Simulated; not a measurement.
## PaPb₃ in the AuCu3-type structure

Method: PBEsol, scalar-relativistic; collinear spin; PAW, 420 eV, Γ-centred 8×8×8 mesh, 0.05 eV Gaussian smearing; PAW files: the program's generated set soft_2.

```yaml
crystal:
  lattice:
    - [4.73634, 0.00000, 0.00000]
    - [0.00000, 4.73634, 0.00000]
    - [0.00000, 0.00000, 4.73634]
  atoms:
    - { symbol: Pa, position: [0.00000, 0.00000, 0.00000] }
    - { symbol: Pb, position: [0.00000, 0.50000, 0.50000] }
    - { symbol: Pb, position: [0.50000, 0.50000, 0.00000] }
    - { symbol: Pb, position: [0.50000, 0.00000, 0.50000] }
```

The start was a prototype's sites filled with these elements, not a measured cell.

Magnetic state: non-magnetic, site spin moments none.

The cell above was scaled in volume, its shape and atoms being fixed by the lattice's symmetry. Energies are counted from the cell above.

Cell and atoms are those of this level's equilibrium.

```json
{"V (Å³/atom)": "25.500", "ΔE (meV/atom)": "11.62", "P from the stress (GPa)": "3.55"}
{"V (Å³/atom)": "26.031", "ΔE (meV/atom)": "2.95", "P from the stress (GPa)": "1.72"}
{"V (Å³/atom)": "26.563", "ΔE (meV/atom)": "0.00", "P from the stress (GPa)": "0.10"}
{"V (Å³/atom)": "27.094", "ΔE (meV/atom)": "2.13", "P from the stress (GPa)": "-1.35"}
{"V (Å³/atom)": "27.625", "ΔE (meV/atom)": "8.77", "P from the stress (GPa)": "-2.63"}
```

Q: Do the energies and the pressures agree? Compare −ΔE/ΔV between neighbouring points (1 meV/Å³ = 0.1602 GPa) with the mean of their pressures.

A: 
```
interval (Å³/atom)  −ΔE/ΔV (GPa)  mean P (GPa)
    25.50 to 26.03           2.6           2.6
    26.03 to 26.56           0.9           0.9
    26.56 to 27.09          -0.6          -0.6
    27.09 to 27.63          -2.0          -2.0
```
They differ by 0.02 GPa at most.

Q: What do the two routes give for V0, B0 and B0′?

A: A third-order Birch–Murnaghan fit of the energies: V0 = 26.60 Å³/atom, B0 = 76 GPa, B0′ = 4.9. A polynomial of P in ln V, with B = −dP/d ln V at P = 0: V0 = 26.60 Å³/atom, B0 = 76 GPa, B0′ = 4.9.

B0·V0 = 76.1 GPa × 26.60 Å³ = 12.63 eV/atom sets the scale: near the minimum ΔE ≈ ½ B0 V0 x², with x = V/V0 − 1, and a pressure of 0.8 GPa squeezes the volume by about 1 %. At the ends of the curve: x = −4.1 % predicts 10.7 meV/atom and the run gives 11.6; x = +3.9 % predicts 9.5 meV/atom and the run gives 8.8. The curve is steeper than the parabola on the compressed side and flatter on the expanded side: the bulk modulus rises with pressure.

Scalar-relativistic only: spin–orbit splittings of the heavy atoms' levels are missing. The starting moments died out; a magnetic state reached from other starts isn't excluded. The run is a metal.

Timing: 5 of the runs behind this (inputs of 4 atoms) took 5.9 to 12 s of wall time each (median 6.4 s), on 4 threads (processor not recorded). The program was a development build.
